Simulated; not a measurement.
AgPt2, P6/mmm layer, relaxed and computed with two functionals (plane waves, PAW).

| functional | a (Å) |
|---|---|
| PBE | 4.587 |
| r²SCAN+D4 | (withheld) |

Task: Complete the blanks.

Result: 
- r²SCAN+D4, a (Å): 4.538

All cells were relaxed under the symmetry of their starts (and spin orders); stability against distortions was not tested throughout. Rows with no word on spin ran without spin polarisation. Spin–orbit coupling is left out wherever it is not named. Constructed layers (a layer type filled with these elements): AgPt2, P6/mmm layer; AgPt2, P6/mmm layer.

Potentials: the later of the program's two PAW sets.

The program is a plane-wave DFT code.
